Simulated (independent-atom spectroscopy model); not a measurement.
X-ray reflectivity of LiF / Al₂O₃ / Ga₂O₃ / WSe₂ / GaN

Simulated: specular X-ray reflectivity by Parratt recursion with Névot-Croce roughness and Henke factors; no beam divergence or background; θ is the grazing angle of incidence, not 2θ. Photon energy 8047.8 eV; layers from the top.

| layer | density (g/cm³) | thickness (nm) | roughness of its top (nm) |
| --- | --- | --- | --- |
| LiF | 2.54 | 4.14 | 0.55 |
| Al₂O₃ | 3.7 | 14.3 | 0.44 |
| Ga₂O₃ | 5.49 | 2.58 | 0.63 |
| WSe₂ | 7.96 | 4.35 | 0.21 |
| GaN | 6.15 | substrate | 0.38 |

| θ (°) | log₁₀ R |
| --- | --- |
| 0.09 | 0.00 |
| 0.13 | 0.00 |
| 0.17 | -0.01 |
| 0.21 | -0.01 |
| 0.25 | -0.02 |
| 0.29 | -0.05 |
| 0.33 | -0.37 |
| 0.37 | -0.76 |
| 0.41 | -1.18 |
| 0.45 | -1.91 |
| 0.49 | -1.98 |
| 0.53 | -1.97 |
| 0.57 | -2.34 |
| 0.61 | -2.87 |
| 0.65 | -2.75 |
| 0.69 | -2.77 |
| 0.73 | -3.29 |
| 0.77 | -4.61 |
| 0.81 | -3.40 |
| 0.85 | -3.23 |
| 0.89 | -3.47 |
| 0.93 | -3.83 |
| 0.97 | -3.64 |
| 1.01 | -3.50 |
| 1.05 | -3.60 |
| 1.09 | -3.83 |
| 1.13 | -3.99 |
| 1.17 | -4.10 |
| 1.21 | -4.29 |
| 1.25 | -4.27 |
| 1.29 | -4.08 |
| 1.33 | -4.07 |
| 1.37 | -4.39 |
| 1.41 | -5.34 |
| 1.45 | -4.84 |
| 1.49 | -4.39 |
| 1.53 | -4.36 |
| 1.57 | -4.57 |
| 1.61 | -4.73 |
| 1.65 | -4.62 |

The reflectivity stays below one half from 0.33° on. Away from its ends the grid shows 6 minima deeper than 0.02 in log₁₀ R, and log₁₀ R is -4.6 at 1.65°.
